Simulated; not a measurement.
LaN:
Space group F-43m (No. 216); a = b = c = 5.5466 Å, α = β = γ = 90.00°

```csv
atom,site,symmetry,x,y,z
N,4d,-43m,0.7500,0.7500,0.7500
La,4a,-43m,0.0000,0.0000,0.0000
```
(The calculation used a cell of 2 atoms; values per cell refer to that cell.)

Relaxed with PBEsol. Independent-particle spectrum: no excitons, no local fields, no scissors shift; 0.1 eV broadening; ε₁ of the summed bands alone.

**Question.** Tabulate the dielectric function from DFT-PBEsol with PAW potentials.

**Answer.** 

| E (eV) | ε₁ xx | ε₂ xx |
|---|---|---|
| 0.0 | 8.88 | 0.00 |
| 0.5 | 9.02 | 0.00 |
| 1.0 | 9.49 | 0.00 |
| 1.5 | 10.52 | 0.00 |
| 2.0 | 13.25 | 0.00 |
| 2.5 | 16.32 | 11.70 |
| 3.0 | 9.11 | 8.52 |
| 3.5 | 10.25 | 9.69 |
| 4.0 | 4.02 | 14.72 |
| 4.5 | 0.03 | 11.23 |
| 5.0 | -0.15 | 6.38 |
| 5.5 | -1.84 | 4.30 |
| 6.0 | 0.98 | 3.91 |
| 6.5 | 1.59 | 5.16 |
| 7.0 | 0.28 | 6.75 |
| 7.5 | -3.83 | 2.09 |
| 8.0 | 0.13 | 0.61 |
| 8.5 | 2.55 | 1.39 |
| 9.0 | 0.90 | 5.80 |
| 9.5 | -1.10 | 3.22 |
| 10.0 | -0.69 | 2.57 |
| 10.5 | -1.13 | 2.16 |
| 11.0 | -1.14 | 1.23 |
| 11.5 | 0.04 | 0.52 |
| 12.0 | 1.74 | 1.16 |

**Question.** From ε at 2.5 eV (xx: 16.32 + 11.70i), find n, k, the normal reflectivity and the absorption coefficient.

**Answer.** n = 4.27, k = 1.371, R = 42 %, α = 2kE/ħc = 350000 cm⁻¹.

With all bands, ε∞ without local fields is 9.01. DFPT, with local fields, gives 8.46.

The start of the workflow was typed in or built on a structure type; neither database checked (COD, Materials Project) lists it. COD files the formula under space group No. 225, so this cell is another polymorph or a model. Its standing as an ambient phase is unchecked. Symmetry was held in the PBEsol relaxation; phonons on a q-mesh show no instability. Scalar-relativistic: spin–orbit coupling is off unless named, which matters more the heavier the elements.

Potentials: the earlier of the program's two PAW sets. The files were generated under PBE; for other functionals the program regenerates the frozen cores, and for LDA and PBEsol the local potential too.
